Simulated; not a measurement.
A run. Input:

Input:
```yaml
crystal:
  lattice:
    - [1.6654951841, -7.3567869353, 0.0]
    - [1.6654951841, 7.3567869353, 0.0]
    - [0.0, 0.0, 3.1261673302]
  atoms:
    - { symbol: Al, position: [0.7000816611, 0.2999183389, 0.75] }
    - { symbol: Al, position: [0.2999183389, 0.7000816611, 0.25] }
    - { symbol: B, position: [0.4698792013, 0.5301207987, 0.25] }
    - { symbol: B, position: [0.5301207987, 0.4698792013, 0.75] }
    - { symbol: Nb, position: [0.0881105635, 0.9118894365, 0.25] }
    - { symbol: Nb, position: [0.9118894365, 0.0881105635, 0.75] }
kpoints:
  mp_grid: { grid: [13, 13, 13] }
basis: { xc_grid: 2 }
hamiltonian:
  xc: pbe
  pseudopotentials: { paw: { folder: ./paw }, kind: paw }
scf:
  occupations: { method: gaussian, width: 0.05 }
relax:
  f_tol: 0.01
  max_steps: 60
  cell: { stress_tol: 0.015 }
output: { eigenvalues: true }
```

Output (shortened):

```
basis.fft_grid_basis auto: the FFT boxes are laid along the combinations [[1, 1, 0], [0, 1, 0], [0, 0, 1]] of the cell's own vectors, 3.331, 7.543 and 3.126 Å …
Pseudopotential: Al, paw, valence charge 3
Pseudopotential: B, paw, valence charge 3
Pseudopotential: Nb, paw, valence charge 13
Functional definition: PBE
Crystal: 6 atoms, lattice volume = 76.608 Å³
Basis set: ecut = 420 eV, 1527 PW (Γ), FFT grids on a1+a2, a2, a3, exchange–correlation on 48×108×48 points (8 copies of the dense FFT grid, shifted against one another)
Bands: 25, of which v1, the nominal top of the filled ones, is band 19 counted from 1 (18 counted from 0)
Symmetry: 8 space group operations
Space group: Cmcm (ITA 63), of the structure as read, at distance tolerance 4.2e-5 Å
k-points: 343 of 2197
SCF 1 converged in 8 iterations: F = -10494.728357 eV  dr2 = 1.07e-8
relax step   1: F+E_penalty+E_count = -10494.72835685 eV  Δ(F+E_penalty+E_count) = +0.000e0 eV  max|allowed force component| = 2.555e-2 eV/Å  Δτ_max = 0.0000 Å  P = -0.068 GPa  Ω = 76.608 Å³  (8 SCF iters, dr2 threshold 1.00e-7 eV, accepted)
Crystal: 6 atoms, lattice volume = 76.584 Å³
SCF 2 converged in 6 iterations: F = -10494.729457 eV  dr2 = 2.49e-10
relax step   2: F+E_penalty+E_count = -10494.72945724 eV  Δ(F+E_penalty+E_count) = -1.100e-3 eV  max|allowed force component| = 5.160e-2 eV/Å  Δτ_max = 0.0031 Å  P = -0.002 GPa  Ω = 76.584 Å³  energy of the carried Pulay correction = +9.532e-6 eV  (6 SCF …
Crystal: 6 atoms, lattice volume = 76.559 Å³
SCF 3 converged in 6 iterations: F = -10494.729657 eV  dr2 = 3.20e-11
relax step   3: F+E_penalty+E_count = -10494.72965738 eV  Δ(F+E_penalty+E_count) = -2.001e-4 eV  max|allowed force component| = 3.494e-2 eV/Å  Δτ_max = 0.0034 Å  P = -0.020 GPa  Ω = 76.559 Å³  energy of the carried Pulay correction = +1.964e-5 eV  (6 SCF …
Crystal: 6 atoms, lattice volume = 76.559 Å³
SCF 4 converged in 6 iterations: F = -10494.729754 eV  dr2 = 6.83e-12
relax step   4: F+E_penalty+E_count = -10494.72975431 eV  Δ(F+E_penalty+E_count) = -9.693e-5 eV  max|allowed force component| = 1.658e-2 eV/Å  Δτ_max = 0.0014 Å  P = +0.025 GPa  Ω = 76.559 Å³  energy of the carried Pulay correction = +1.964e-5 eV  (6 SCF …
Crystal: 6 atoms, lattice volume = 76.574 Å³
SCF 5 converged in 6 iterations: F = -10494.729778 eV  dr2 = 3.98e-12
relax step   5: F+E_penalty+E_count = -10494.72977842 eV  Δ(F+E_penalty+E_count) = -2.411e-5 eV  max|allowed force component| = 2.017e-3 eV/Å  Δτ_max = 0.0013 Å  P = +0.008 GPa  Ω = 76.574 Å³  energy of the carried Pulay correction = +1.365e-5 eV  (6 SCF …
Crystal: 6 atoms, lattice volume = 76.574 Å³
SCF 6 converged in 8 iterations: F = -10494.729775 eV  dr2 = 1.30e-15
relax step   6: F+E_penalty+E_count = -10494.72977472 eV  Δ(F+E_penalty+E_count) = +3.696e-6 eV  max|allowed force component| = 2.017e-3 eV/Å  Δτ_max = 0.0000 Å  P = +0.008 GPa  Ω = 76.574 Å³  stress off target by 1.11e-2 GPa  SCF on the basis re-selected at …
SCF converged after 8 iterations
Stability not checked: this state was not tested for a lower state beside it, because too few of the mixer's solves of this state at the end of the SCF gave a …
Free energy (F): -10494.729775 eV
Harris-Foulkes:  -10494.729775 eV  (|F-HF|=3.64e-12)
Internal energy: -10494.727499 eV  (E = F + TS)
E sigma→0 (E₀):  -10494.728637 eV
Entropy (-TS):   -0.002275 eV (-0.379 meV/atom)
Fermi energy:    13.800967 eV
--- Per-component energies (eV) ---
  E_band       = -154.351313
  E_kinetic    = 892.610070
  E_local      = -2354.040269  (includes V_loc(G=0)·N_el)
  E_nonlocal   = 223.042110
  E_hartree    = 935.676408
  E_xc         = -475.260885
  E_vxc        = -540.690299  (∫ρ·V_xc dr)
  E_paw        = -7259.132803  (= ΣΔE_a)
  E_vpaw       = -246.625849  (= ΣTr[D̂ρ^β])
  E_aug_tail   = 0.000106  (compensation charges beyond the density's cutoff)
  E_ewald      = -2457.622236
  E_smearing   = -0.002275  (= −TS)
  E_closure    = 0.000000  (closes the sum)
  Σ components = -10494.729775   (vs F -10494.729775, Δ=0.00e0)
--- Forces (eV/Å), atoms counted from 1 ---
  atom   1  Al     0.00000000     0.00201685     0.00000000
  atom   2  Al     0.00000000    -0.00201685     0.00000000
  atom   3  B      0.00000000    -0.00115163     0.00000000
  atom   4  B      0.00000000     0.00115163     0.00000000
  atom   5  Nb     0.00000000     0.00015796     0.00000000
  atom   6  Nb     0.00000000    -0.00015796     0.00000000
  max |Σ_I F_I| component: 2.44e-19 eV/Å
--- Stress (GPa, compression-positive) ---
        0.010205       0.000000       0.000000
        0.000000       0.003290       0.000000
        0.000000       0.000000       0.011128
  P = ⅓ Tr σ = 0.0082 GPa (0.082 kbar)
--- Band table (eV; the first three rows and the last of 343) ---
  k-point 0: bands = ["-40.8886", "-40.8294", "-17.2353", "-16.9961", "-16.9142", "-16.7840", "-16.7558", "-16.6407", "2.1531", "5.1161", "5.9947", "10.2854", "10.6247", "10.6365", "10.9259", "11.4591", "11.6872", "14.1379", "15.3053", "15.5917", "16.1723", …
  k-point 1: bands = ["-40.8855", "-40.8279", "-17.2285", "-16.9918", "-16.9124", "-16.8214", "-16.7478", "-16.6676", "2.2365", "5.1874", "6.1031", "9.9344", "10.3083", "10.6957", "11.5197", "11.5205", "11.6788", "14.0369", "15.0676", "15.2871", "15.6140", …
  k-point 2: bands = ["-40.8765", "-40.8240", "-17.2105", "-16.9799", "-16.9073", "-16.9018", "-16.7491", "-16.7397", "2.4808", "5.4010", "6.4173", "9.0475", "10.3698", "10.8467", "11.5922", "11.6673", "12.1007", "13.5685", "14.5611", "14.9975", "15.0091", …
  k-point 342: bands = ["-40.8223", "-40.8151", "-17.2461", "-17.2432", "-16.9070", "-16.8970", "-16.8912", "-16.8532", "4.7233", "5.4505", "7.3664", "8.2422", "10.1037", "10.7994", "10.8414", "11.1305", "11.1532", "11.4853", "14.5120", "14.8230", "14.8789", …
--- Relaxed structure (5 steps of the walk, 5 accepted, 1 SCFs on fresh bases) ---
  F+E_penalty+E_count = -10494.72977472 eV   max|allowed force component| = 2.017e-3 eV/Å   (the final SCF, on the basis selected at the relaxed cell)
  cell:  # Å, volume = 76.5741 Å³
    - [1.6728402599298802, -7.351242007843113, 0.0]
    - [1.6728402599298802, 7.351242007843113, 0.0]
    - [0.0, 0.0, 3.113412860357128]
  atoms:
    - { symbol: Al, position: [0.7003953894871069, 0.2996046105128933, 0.75] }
    - { symbol: Al, position: [0.2996046105128933, 0.7003953894871069, 0.25] }
    - { symbol: B, position: [0.469948877026202, 0.530051122973798, 0.25] }
    - { symbol: B, position: [0.530051122973798, 0.469948877026202, 0.75] }
    - { symbol: Nb, position: [0.08821404719539255, 0.9117859528046075, 0.25] }
    - { symbol: Nb, position: [0.9117859528046075, 0.08821404719539255, 0.75] }
```

Cost: roughly 5 core-minutes on shared cores.

The start of the workflow was typed in or built on a structure type; neither database checked (COD, Materials Project) lists it. Its standing as an ambient phase is unchecked. The cell was relaxed with PBE under the symmetry of its start; whether a distortion lowers the energy is not shown. No spin polarisation was allowed. Spin–orbit coupling is left out wherever it is not named.

Potentials: the earlier of the program's two PAW sets.

The program is a plane-wave DFT code.
